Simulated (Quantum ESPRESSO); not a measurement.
```yaml
crystal:
  lattice:
    - [-2.88483, 2.88483, 4.18429]
    - [2.88483, -2.88483, 4.18429]
    - [2.88483, 2.88483, -4.18429]
  atoms:
    - { symbol: Sr, position: [0.75000, 0.25000, 0.50000] }
    - { symbol: Sr, position: [0.25000, 0.75000, 0.50000] }
    - { symbol: Zr, position: [0.00000, 0.00000, 0.00000] }
    - { symbol: Zr, position: [0.50000, 0.50000, 0.00000] }
    - { symbol: O, position: [0.19177, 0.69177, 0.88354] }
    - { symbol: O, position: [0.80823, 0.30823, 0.11646] }
    - { symbol: O, position: [0.69177, 0.80823, 0.50000] }
    - { symbol: O, position: [0.30823, 0.19177, 0.50000] }
    - { symbol: O, position: [0.25000, 0.25000, 0.00000] }
    - { symbol: O, position: [0.75000, 0.75000, 0.00000] }
```
The geometry is a computed Materials Project entry, not a measured one. It is SrZrO3 in I4/mcm; whether this form has been observed was not checked. Stability against distortions was not tested. The run has no spin polarisation.

A lattice sum over point charges, one formal value an element (Sr +2, Zr +4, O -2), with no Sternheimer factor, costs far less than a self-consistent run. Taken along the main axis of each site's self-consistent tensor, it gives:

```csv
site,"V along that axis, point charges (a.u.)"
"Sr (atoms 1, 2)",-0.018
"O2 (atoms 9, 10)",0.171
```

Problem. How do the values of the PAW reconstruction of the field gradient on a scalar-relativistic PBE ground state (a modified build of Quantum ESPRESSO, JTH datasets) compare?

Solution. 
```csv
site,"Vzz, PAW (a.u.)",PAW over point charges
Sr,-0.717,40
O2,-0.213,-1.2
```
Along that axis the sign differs on O2.  Cores are frozen. Against all-electron runs on small test molecules, this scheme's |Vzz| missed by −2 to +6 % on O. Sr had no test against all-electron runs.
